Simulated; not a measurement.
A run. Input:

Input:
```yaml
crystal:
  lattice:
    - [9.1802261928, 0.0, 0.0]
    - [-4.5901130964, 7.9503090954, 0.0]
    - [0.0, 0.0, 4.5185989326]
  atoms:
    - { symbol: W, position: [0.1888407488, 0.0536920001, 0.25] }
    - { symbol: Te, position: [0.2863161886, 0.4012054872, 0.25] }
    - { symbol: W, position: [0.9463079999, 0.1351487487, 0.25] }
    - { symbol: Te, position: [0.5987945128, 0.8851107014, 0.25] }
    - { symbol: W, position: [0.8648512513, 0.8111592512, 0.25] }
    - { symbol: Te, position: [0.1148892986, 0.7136838114, 0.25] }
    - { symbol: W, position: [0.8111592512, 0.9463079999, 0.75] }
    - { symbol: Te, position: [0.7136838114, 0.5987945128, 0.75] }
    - { symbol: W, position: [0.0536920001, 0.8648512513, 0.75] }
    - { symbol: Te, position: [0.4012054872, 0.1148892986, 0.75] }
    - { symbol: W, position: [0.1351487487, 0.1888407488, 0.75] }
    - { symbol: Te, position: [0.8851107014, 0.2863161886, 0.75] }
kpoints:
  mp_grid: { grid: [5, 5, 9] }
hamiltonian:
  xc: r2scan
  dispersion: d4
  pseudopotentials: { paw: { folder: ./paw }, kind: paw }
scf:
  occupations: { method: gaussian, width: 0.05 }
relax:
  f_tol: 0.002
  max_steps: 60
  cell: { stress_tol: 0.008 }
output: { eigenvalues: true }
```

Output (shortened):

```
Pseudopotential: W, paw, valence charge 14
Pseudopotential: Te, paw, valence charge 16
Functional definition: r2SCAN
Crystal: 12 atoms, lattice volume = 329.793 Å³
Basis set: ecut = 500 eV, 8345 PW (Γ), exchange–correlation on 288×288×144 points (64 copies of the dense FFT grid, shifted against one another)
Bands: 108, of which v1, the nominal top of the filled ones, is band 90 counted from 1 (89 counted from 0)
Symmetry: 12 space group operations
Space group: P63/m (ITA 176), of the structure as read, at distance tolerance 6.9e-5 Å
k-points: 25 of 225
SCF 1 converged in 9 iterations: F = -104361.709663 eV  dr2 = 1.15e-8
relax step   1: F+E_penalty+E_count = -104361.70966294 eV  Δ(F+E_penalty+E_count) = +0.000e0 eV  max|allowed force component| = 7.631e-2 eV/Å  Δτ_max = 0.0000 Å  P = -0.026 GPa  Ω = 329.793 Å³  (9 SCF iters, dr2 threshold 1.00e-7 eV, accepted)
Crystal: 12 atoms, lattice volume = 331.023 Å³
Basis set: ecut = 500 eV, 8429 PW (Γ), exchange–correlation on 288×288×144 points (64 copies of the dense FFT grid, shifted against one another)
SCF 2 converged in 6 iterations: F = -104361.708887 eV  dr2 = 2.01e-7
relax step   2: F+E_penalty+E_count = -104361.70888707 eV  Δ(F+E_penalty+E_count) = +7.759e-4 eV  max|allowed force component| = 1.060e-1 eV/Å  Δτ_max = 0.0123 Å  P = +0.150 GPa  Ω = 331.023 Å³  energy of the carried Pulay correction = -1.649e-4 eV  (6 SCF …
Crystal: 12 atoms, lattice volume = 330.299 Å³
Basis set: ecut = 500 eV, 8357 PW (Γ), exchange–correlation on 288×288×144 points (64 copies of the dense FFT grid, shifted against one another)
SCF 3 converged in 10 iterations: F = -104361.710859 eV  dr2 = 4.37e-13
relax step   3: F+E_penalty+E_count = -104361.71085901 eV  Δ(F+E_penalty+E_count) = -1.196e-3 eV  max|allowed force component| = 3.479e-3 eV/Å  Δτ_max = 0.0056 Å  P = -0.016 GPa  Ω = 330.299 Å³  energy of the carried Pulay correction = -6.797e-5 eV  (10 SCF iters, accepted)
Crystal: 12 atoms, lattice volume = 330.524 Å³
Basis set: ecut = 500 eV, 8405 PW (Γ), exchange–correlation on 288×288×144 points (64 copies of the dense FFT grid, shifted against one another)
SCF 4 converged in 7 iterations: F = -104361.710837 eV  dr2 = 6.18e-10
relax step   4: F+E_penalty+E_count = -104361.71083669 eV  Δ(F+E_penalty+E_count) = +2.232e-5 eV  max|allowed force component| = 2.248e-3 eV/Å  Δτ_max = 0.0017 Å  P = +0.006 GPa  Ω = 330.524 Å³  energy of the carried Pulay correction = -9.809e-5 eV  (7 SCF …
Crystal: 12 atoms, lattice volume = 330.408 Å³
SCF 5 converged in 7 iterations: F = -104361.710857 eV  dr2 = 1.12e-10
relax step   5: F+E_penalty+E_count = -104361.71085681 eV  Δ(F+E_penalty+E_count) = -2.012e-5 eV  max|allowed force component| = 7.493e-4 eV/Å  Δτ_max = 0.0010 Å  P = +0.003 GPa  Ω = 330.408 Å³  energy of the carried Pulay correction = -8.265e-5 eV  (7 SCF …
Crystal: 12 atoms, lattice volume = 330.408 Å³
SCF 6 converged in 6 iterations: F = -104361.710935 eV  dr2 = 1.70e-13
relax step   6: F+E_penalty+E_count = -104361.71093451 eV  Δ(F+E_penalty+E_count) = -7.770e-5 eV  max|allowed force component| = 7.460e-4 eV/Å  Δτ_max = 0.0000 Å  P = +0.003 GPa  Ω = 330.408 Å³  stress off target by 6.13e-3 GPa  SCF on the basis re-selected …
SCF converged after 6 iterations
Stability not checked: this state was not tested for a lower state beside it, because too few of the mixer's solves of this state at the end of the SCF gave a …
Free energy (F): -104361.710935 eV
Harris-Foulkes:  -104361.710935 eV  (|F-HF|=1.46e-11)
Internal energy: -104361.701314 eV  (E = F + TS)
E sigma→0 (E₀):  -104361.706124 eV
Entropy (-TS):   -0.009621 eV (-0.802 meV/atom)
Fermi energy:    10.742855 eV
--- Per-component energies (eV) ---
  E_band       = -2913.320328
  E_kinetic    = 3577.098174
  E_local      = -22626.920898  (includes V_loc(G=0)·N_el)
  E_nonlocal   = 252.040800
  E_hartree    = 10707.418980
  E_xc         = -2180.609504
  E_vxc        = -2167.572168  (∫ρ·V_xc dr)
  E_paw        = -79827.747399  (= ΣΔE_a)
  E_vpaw       = -3481.561622  (= ΣTr[D̂ρ^β])
  E_aug_tail   = 0.000519  (compensation charges beyond the density's cutoff)
  E_vtau       = 118.756930  (kinetic-family band-sum trace: ∫τ·v_τ [+ j·A + Jᵃ·Aᵃ] dr)
  E_ewald      = -14259.224075
  E_disp       = -1.938230  (pairwise vdW)
  E_core_change = -1.819681  (= ΣΔE_core)
  E_smearing   = -0.009621  (= −TS)
  E_closure    =  0.000000  (closes the sum)
  Σ components = -104361.710935   (vs F -104361.710935, Δ=0.00e0)
--- Forces (eV/Å), atoms counted from 1 ---
  atom   1  W      0.00074597     0.00009825     0.00000000
  atom   2  Te     0.00004700    -0.00013046     0.00000000
  atom   3  W     -0.00045807     0.00059690     0.00000000
  atom   4  Te     0.00008948     0.00010593     0.00000000
  atom   5  W     -0.00028790    -0.00069515     0.00000000
  atom   6  Te    -0.00013648     0.00002453     0.00000000
  atom   7  W     -0.00074597    -0.00009825     0.00000000
  atom   8  Te    -0.00004700     0.00013046     0.00000000
  atom   9  W      0.00045807    -0.00059690     0.00000000
  atom  10  Te    -0.00008948    -0.00010593     0.00000000
  atom  11  W      0.00028790     0.00069515     0.00000000
  atom  12  Te     0.00013648    -0.00002453     0.00000000
  max |Σ_I F_I| component: 1.16e-18 eV/Å
--- Stress (GPa, compression-positive) ---
        0.002162       0.000000       0.000000
        0.000000       0.002162       0.000000
        0.000000       0.000000       0.006132
  P = ⅓ Tr σ = 0.0035 GPa (0.035 kbar)
--- Band table (eV; the first three rows and the last of 25) ---
  k-point 0: bands = ["-64.6828", "-64.5834", "-64.5834", "-64.5490", "-64.5170", "-64.5170", "-28.8968", "-28.7545", "-28.5247", "-28.5247", "-28.4960", "-28.4960", "-28.4725", "-28.4275", "-28.4275", "-28.2896", "-27.8890", "-27.8890", "-27.8863", …
  k-point 1: bands = ["-64.6788", "-64.5814", "-64.5814", "-64.5531", "-64.5190", "-64.5190", "-28.8786", "-28.7531", "-28.6301", "-28.6301", "-28.4635", "-28.4601", "-28.4601", "-28.3666", "-28.3666", "-28.2779", "-27.8990", "-27.8968", "-27.8968", …
  k-point 2: bands = ["-64.6673", "-64.5756", "-64.5756", "-64.5648", "-64.5248", "-64.5248", "-28.8333", "-28.7494", "-28.7132", "-28.7132", "-28.5388", "-28.5388", "-28.4301", "-28.2440", "-28.2148", "-28.2148", "-27.9352", "-27.8998", "-27.8998", …
  k-point 24: bands = ["-64.6278", "-64.6046", "-64.5560", "-64.5560", "-64.5445", "-64.5444", "-28.7557", "-28.7504", "-28.7504", "-28.7454", "-28.7057", "-28.7057", "-28.2322", "-28.1268", "-28.0766", "-28.0567", "-27.9534", "-27.9534", "-27.8985", …
--- Relaxed structure (5 steps of the walk, 4 accepted, 1 SCFs on fresh bases) ---
  F+E_penalty+E_count = -104361.71093451 eV   max|allowed force component| = 7.460e-4 eV/Å   (the final SCF, on the basis selected at the relaxed cell)
  cell:  # Å, volume = 330.4085 Å³
    - [9.182455516110823, -1.3470753556918653e-19, 0.0]
    - [-4.591227758055411, 7.95223974607252, 0.0]
    - [0.0, 0.0, 4.524836547179509]
  atoms:
    - { symbol: W, position: [0.1884465187458745, 0.05384480315442954, 0.25] }
    - { symbol: Te, position: [0.2854676035902994, 0.4011111723372516, 0.25] }
    - { symbol: W, position: [0.9461551968455703, 0.134601715591445, 0.25] }
    - { symbol: Te, position: [0.5988888276627481, 0.8843564312530475, 0.25] }
    - { symbol: W, position: [0.8653982844085548, 0.8115534812541254, 0.25] }
    - { symbol: Te, position: [0.11564356874695234, 0.7145323964097006, 0.25] }
    - { symbol: W, position: [0.8115534812541252, 0.9461551968455704, 0.75] }
    - { symbol: Te, position: [0.7145323964097005, 0.5988888276627481, 0.75] }
    - { symbol: W, position: [0.05384480315442952, 0.8653982844085548, 0.75] }
    - { symbol: Te, position: [0.40111117233725174, 0.11564356874695225, 0.75] }
    - { symbol: W, position: [0.134601715591445, 0.18844651874587454, 0.75] }
    - { symbol: Te, position: [0.8843564312530477, 0.2854676035902995, 0.75] }
```

Cost: around 19 core-minutes (rough) on shared cores.

Space group P6_3/m. The start of the workflow was typed in or built on a structure type; neither database checked (COD, Materials Project) lists it. Its standing as an ambient phase is unchecked. Symmetry was held in the r²SCAN+D4 relaxation; its stability against distortions is not shown here. The run is not spin-polarised. Spin–orbit coupling is left out wherever it is not named.

Potentials: the earlier of the program's two PAW sets. The files were generated under PBE; for other functionals the program regenerates the frozen cores, and for LDA and PBEsol the local potential too.

The program is a plane-wave DFT code.
